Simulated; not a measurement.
# CmAs, relaxed from a CuPt-type start to space group Fm-3m (read at 0.02 Å)

Computed with an electronic-structure code (plane waves, PAW, 420 eV cutoff): PBE+U (U_eff = 4 eV on Cm 5f), scalar-relativistic, collinear spin, Γ-centred 8×8×8 mesh, 0.05 eV Gaussian smearing. The datasets are the program's generated set soft_2.

```xyz
2
Lattice="2.1090 1.2177 3.4492 -2.1090 1.2177 3.4492 0.0000 -2.4353 3.4492" Properties=species:S:1:pos:R:3 pbc="T T T"
Cm    0.0000    0.0000    5.1738
As    0.0000    0.0000    0.0000
```

The start was a prototype's sites filled with these elements; the Crystallography Open Database holds the compound in this structure.

The geometry is fixed. Moments are started on Cm in several ways. q is the propagation vector of an order in a doubled cell, in units of this cell's reciprocal vectors; doubled cells take an equivalent mesh or are counted from a ferromagnetic run in the same cell, unless said otherwise. Energies count from the first row, the state in which the cell was relaxed.

The starts:
- ferromagnetic
- no spin polarisation
- antiparallel, q = (0, 0, 1/2)
- antiparallel, q = (0, 1/2, 1/2)
- antiparallel, q = (1/2, 1/2, 1/2)

(1) Which start ends lowest?

Answer:

(1) Lowest: ferromagnetic.

| start | largest typed moment (μB) | ΔE (meV/atom) | gap on the mesh (eV) | P (GPa) | final spin moments (μB) |
| --- | --- | --- | --- | --- | --- |
| ferromagnetic | 7.53* | 0.0 | metal | 0.0 | Cm 6.84; As -0.13 |
| no spin polarisation | 0.00 | 3763.7 | metal | -3.0 | none |
| antiparallel, q = (0, 0, 1/2) | 7.00* | 4.7 | metal | 0.1 | Cm 6.86, -6.86 |
| antiparallel, q = (0, 1/2, 1/2) | 7.00* | 4.7 | metal | 0.0 | Cm 6.84, -6.84; As 0.06, -0.06 |
| antiparallel, q = (1/2, 1/2, 1/2) | 7.00* | 4.7 | metal | 0.1 | Cm 6.86, -6.86 |

A star marks runs that didn't start from the typed moments alone: they went on from the state of an earlier run.

The program noted a lower state or an instability beside: antiparallel, q = (0, 1/2, 1/2); antiparallel, q = (1/2, 1/2, 1/2). The lower rows of the table may be what it saw.

The row without spin polarisation prices the pairing of the open shell's electrons, in one of several fillings that the shell can take under U, not a magnetic ordering energy.

Only orders that fit these small cells were tried, so the real crystal's order may be another.

Hund's first rule gives Cm³⁺ with 7 f electrons 7 unpaired spins, a spin moment of 7 μB; the run has 6.84 μB on Cm (atomic spheres) and 7.06 f electrons on orthogonalised orbitals. The moment is close to the ion's, so in this run the shell is localised and nearly fully polarised.

No spin–orbit coupling, a notable omission for heavy elements. Site moments are of spin, integrated over atomic spheres.

A lower state of the open shells can't be excluded.

Cost: 7 of the runs behind this (inputs of 2 to 4 atoms) needed 7.4 to 40 s of wall time each (median 19 s), on 2 threads (processor not recorded). Of these: PBE+U fixed-volume relaxation (2 atoms), 18 s; PBE+U single point (5 runs, 2 to 4 atoms), 7.4 to 40 s each. Each time covers all that its run computed. The program was a development build.
